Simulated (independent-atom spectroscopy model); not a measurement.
X-ray reflectivity of C / GaAs

Calculated: specular X-ray reflectivity by Parratt recursion with Névot-Croce roughness and Henke factors; no beam divergence or background; θ is the grazing angle of incidence, not 2θ. Photon energy 17479.3 eV; layers from the top.

| layer | density (g/cm³) | thickness (nm) | roughness of its top (nm) |
| --- | --- | --- | --- |
| C | 1.95 | 1.96 | 0.17 |
| GaAs | 5.32 | substrate | 0.58 |

(θ (°), log₁₀ R): (0.100, -0.04), (0.150, -0.48), (0.200, -1.57), (0.250, -2.20), (0.300, -2.72), (0.350, -3.22), (0.400, -3.74), (0.450, -4.35), (0.500, -5.24), (0.550, -6.94), (0.600, -5.39), (0.650, -5.05), (0.700, -4.91), (0.750, -4.87), (0.800, -4.88), (0.850, -4.93), (0.900, -5.00), (0.950, -5.09), (1.000, -5.20), (1.050, -5.32), (1.100, -5.44), (1.150, -5.58), (1.200, -5.71), (1.250, -5.84), (1.300, -5.96), (1.350, -6.08), (1.400, -6.18), (1.450, -6.26), (1.500, -6.34), (1.550, -6.41), (1.600, -6.48), (1.650, -6.54), (1.700, -6.61), (1.750, -6.67), (1.800, -6.74), (1.850, -6.80), (1.900, -6.87), (1.950, -6.94), (2.000, -7.00), (2.050, -7.07), (2.100, -7.14), (2.150, -7.21), (2.200, -7.27), (2.250, -7.34), (2.300, -7.40), (2.350, -7.47), (2.400, -7.54), (2.450, -7.60), (2.500, -7.67), (2.550, -7.73), (2.600, -7.79), (2.650, -7.86), (2.700, -7.92), (2.750, -7.99), (2.800, -8.05), (2.850, -8.12), (2.900, -8.18), (2.950, -8.25), (3.000, -8.31), (3.050, -8.38)

The reflectivity stays below one half from 0.15° on. Away from its ends the grid shows 1 minimum deeper than 0.02 in log₁₀ R, and log₁₀ R is -8.4 at 3.05°.
